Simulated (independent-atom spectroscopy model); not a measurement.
# Angle-resolved photoemission from 0.42 nm In on SrTiO₃

Model calculation of the angle-resolved photoelectron peak ratio of a uniform film on a substrate, with effective attenuation lengths from TPP-2M inelastic mean free paths (nominal band gaps) corrected for elastic scattering by the single-scattering albedo, Dirac-Hartree-Slater cross sections, magic-angle geometry in the dipole approximation. Angles are from the surface normal. Film In (6.49 g/cm³) on SrTiO₃ (5.12 g/cm³), photon energy 1486.7 eV, peaks In 3d5/2 (film) and O 1s (substrate).

Attenuation lengths: 2.07 nm for the film peak in the film, 1.92 nm for the substrate peak in the film and 1.58 nm in the substrate.

The ratio is R = R∞·[1 − exp(−d/(L_f cos θ))]/exp(−d/(L_s cos θ)), with L_f and L_s the first two lengths and R∞ = 3.967 the ratio of the bulk signals, which holds the third.

```
emission angle (°)  film/substrate ratio
                 0                 0.906
                10                 0.922
                20                 0.972
                30                  1.07
                40                  1.23
                45                  1.35
                50                  1.51
                55                  1.73
```
